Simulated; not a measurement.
EuGa₂:
```yaml
crystal:
  lattice:
    - [4.26606, 0.00000, 0.00000]
    - [-2.13303, 3.69452, 0.00000]
    - [0.00000, 0.00000, 4.52402]
  atoms:
    - { symbol: Eu, position: [0.00000, 0.00000, 0.00000] }
    - { symbol: Ga, position: [0.66667, 0.33333, 0.50000] }
    - { symbol: Ga, position: [0.33333, 0.66667, 0.50000] }
```

Relaxed with r²SCAN. The run started spin-polarised and ended ferromagnetic. Special points in fractions of this cell's reciprocal vectors: Γ (0.000, 0.000, 0.000); M (0.500, 0.000, 0.000); K (0.333, 0.333, 0.000); A (0.000, 0.000, 0.500); L (0.500, 0.000, 0.500); H (0.333, 0.333, 0.500).

Task: List the band energies nearest the Fermi level at these points for plane-wave PAW r²SCAN.

Result: In eV from the Fermi level; about four levels below and three above (degenerate sets whole), none deeper than 8.9 eV; points with the same levels are listed once.

| k | below | above |
|---|---|---|
| Γ ↑ | -0.29 -0.29 -0.29 -0.18 -0.18 | 0.18 0.18 1.73 |
| M ↑ | -0.25 -0.23 -0.23 -0.09 | 0.03 3.28 3.35 |
| K ↑ | -0.34 -0.34 -0.24 -0.23 | 0.46 0.46 2.93 2.93 |
| A ↑ | -0.31 -0.29 -0.28 -0.28 | 1.30 1.30 1.76 1.76 |
| L ↑ | -0.28 -0.26 -0.24 -0.20 | 2.59 4.29 5.05 |
| H ↑ | -0.27 -0.26 -0.26 -0.23 | 3.58 4.75 4.75 |
| Γ ↓ | -0.33 -0.01 -0.01 | 0.98 1.48 4.26 4.26 |
| M ↓ | -7.02 -6.04 -0.91 -0.33 | 0.43 2.96 4.35 |
| K ↓ | -6.20 -6.20 -3.38 | 0.65 0.65 3.49 3.49 |
| A ↓ | -8.64 -3.55 | 0.81 0.81 2.32 |
| L ↓ | -5.19 -1.54 -0.71 -0.51 | 2.57 5.42 5.68 |
| H ↓ | -6.34 -6.34 -2.25 -0.31 -0.31 | 4.16 5.22 5.22 |

Space group P6/mmm. The first step of the workflow began from a Materials Project structure, measured or hypothetical; the Crystallography Open Database files this formula in space group No. 191, but the cells were not matched. Whether it is the stable phase at ambient conditions was not checked. The r²SCAN relaxation kept the symmetry of its start; whether a distortion lowers the energy is not shown. Spin order of the final state: ferromagnetic, the first of 4 collinear starts compared on coarse meshes. An antiferromagnetic start with a doubled cell, q = (1 1 0)/2, came out marginally lower there, too close to settle the order, so the ferromagnetic state shown may not be the ground state. Eu has a half-filled 4f shell (4f⁷), with all seven spin-up 4f orbitals filled. No Hubbard U is applied, and without one the filled 4f levels tend to lie too close to the Fermi level. Spin–orbit coupling is left out wherever it is not named.

Potentials: the later of the program's two PAW sets.
